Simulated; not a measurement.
The relaxed structure here is a generated cell of TiB2: the first start was made by a random draw of sites in a space group, and the end was not matched to a known phase here, so it may be hypothetical. Known forms of TiB2 include space group No. 191.

One stationary structure of TiB$_{2}$. Space group P4/mmm (No. 123). These are r2SCAN (plane waves to 500 eV, PAW, scalar-relativistic) values and carry that method's errors.

```xyz
9
Lattice="3.8531 0.0000 0.0000 0.0000 3.8531 0.0000 0.0000 0.0000 8.4184" Properties=species:S:1:pos:R:3 pbc="T T T"
B      0.0000     0.0000     0.0000
B      1.0984     1.0984     0.0000
B      2.7547     2.7547     0.0000
B      2.7547     1.0984     0.0000
B      1.0984     2.7547     0.0000
B      0.0000     0.0000     4.2092
Ti     0.0000     0.0000     2.0950
Ti     0.0000     0.0000     6.3233
Ti     1.9266     1.9266     4.2092
```

```yaml
volume_per_atom: 13.89 Å³
band_gap: zero (metallic)
Density of states at the Fermi level: about 0.92 states/eV/atom (0.05 eV Fermi–Dirac broadening, 12×12×6 k-mesh)
shortest_distances: B–B 1.55 Å; B–Ti 2.10 Å; Ti–Ti 3.45 Å
k-mesh: 12×12×6
```

Band energies at high-symmetry points (eV from the Fermi level; labels of this space group; no spin-orbit coupling), from −5 eV up to 0.9 eV:

```json
[
 {"point": "Γ", "energies": "-1.55 -1.54 -1.44 -1.44 -1.37 -0.45 -0.01 -0.01 0.03 0.03 0.13 0.62 0.79 0.79"},
 {"point": "X", "energies": "-4.84 -4.55 -3.72 -3.48 -2.68 -1.31 -1.24 -0.64 0.06 0.23 0.25 0.33 0.60 0.67"},
 {"point": "M", "energies": "-3.82 -2.22 -2.17 -2.17 -1.42 -1.42 -0.70 -0.52 -0.52 0.23 0.23 0.27"},
 {"point": "Z", "energies": "-2.31 -1.79 -1.44 -1.44 -0.71 -0.61 -0.58 -0.58 0.52 0.54 0.54 0.64"},
 {"point": "R", "energies": "-4.59 -4.03 -3.81 -3.42 -2.68 -1.90 -1.44 -0.49 0.11 0.19 0.42 0.46 0.53 0.85"},
 {"point": "A", "energies": "-3.00 -2.38 -2.21 -2.21 -1.28 -1.28 -0.84 -0.69 -0.69 -0.12 0.32 0.32"}
]
```

No spin polarisation in the result. A magnetic state may lie lower.

The run could not lose the symmetry of its start: the end is stationary, and may be a saddle point rather than a minimum.
